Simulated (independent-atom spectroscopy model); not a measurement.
Simulated ion backscattering from a thin film (Rutherford cross sections with L'Ecuyer screening, mean atomic weights, no energy loss or resonances); ideal resolution, and atoms about as light as the ion give no peak. Conditions: 1.5 MeV ⁴He ions, scattering angle 170°.

Question: Which composition gives this spectrum?

| energy (keV) | relative intensity |
| --- | --- |
| 775 | 56.7 |
| 1254 | 100.0 |

In this model the signal per atom, relative to the largest, is 0.0907 for the peak at 775, 1.00 for the peak at 1254.

A. YMg₁₅
B. YMg₂
C. YMg₅
D. Y₄Mg₂₅

Answer: D. Assignments: 775 Mg, 1254 Y. Intensity over signal per atom gives Mg 56.7/0.0907 ≈ 620, Y 100.0/1.00 ≈ 100, in the ratio 25 : 4.
